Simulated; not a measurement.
AcSn3 in the BiF3-type structure

Level of theory: DFT, PBEsol, scalar-relativistic, no spin polarisation; plane waves to 600 eV with PAW datasets, 8×8×8 k-mesh, Gaussian smearing of 0.05 eV; PAW files: the program's generated set soft_2.

```cif
data_structure
_symmetry_space_group_name_H-M 'P 1'
_symmetry_Int_Tables_number 1
_cell_length_a 5.5227
_cell_length_b 5.5227
_cell_length_c 5.5227
_cell_angle_alpha 60.000
_cell_angle_beta 60.000
_cell_angle_gamma 60.000
_cell_volume 119.11
loop_
_atom_site_label
_atom_site_type_symbol
_atom_site_fract_x
_atom_site_fract_y
_atom_site_fract_z
_atom_site_occupancy
Ac1 Ac 0.00000 0.00000 0.00000 1
Sn1 Sn 0.50000 0.50000 0.50000 1
Sn2 Sn 0.25000 0.25000 0.25000 1
Sn3 Sn 0.75000 0.75000 0.75000 1
```

The start was a prototype's sites filled with these elements, not a measured cell.

The cell above was scaled in volume, its shape and atoms being fixed by the lattice's symmetry. Energies are counted from the cell above.

The cell is relaxed to zero pressure at this level.

```tsv
V (Å³/atom)	ΔE (meV/atom)	P (GPa)
28.59	8.2	2.3
29.18	2.0	1.1
29.78	0.0	0.0
30.37	1.8	-1.0
30.97	?	?
```

Problem. Fill in the withheld row.

Solution. ΔE (meV/atom): 7.0, P (GPa): -1.8.

Problem. What do the points give for the equilibrium volume, the bulk modulus and its pressure derivative (third-order Birch–Murnaghan)?

Solution. V0 = 29.78 Å³/atom, B0 = 51 GPa, B0′ = 4.5.

B0·V0 = 51.1 GPa × 29.78 Å³ = 9.49 eV/atom sets the scale: near the minimum ΔE ≈ ½ B0 V0 x², with x = V/V0 − 1, and a pressure of 0.5 GPa squeezes the volume by about 1 %. At the ends of the curve: x = −4.0 % predicts 7.6 meV/atom and the run gives 8.2; x = +4.0 % predicts 7.5 meV/atom and the run gives 7.0. The lopsidedness is anharmonic: atoms resist being pushed together more than being pulled apart.

For elements this heavy, spin–orbit coupling would shift levels and gaps; it isn't included here. The run is a metal.

Run times: 5 of the runs behind this (PBEsol single point; inputs of 4 atoms) took 4.4 to 19 s of wall time each (median 5 s), on 4 threads (processor not recorded). The program was a development build.
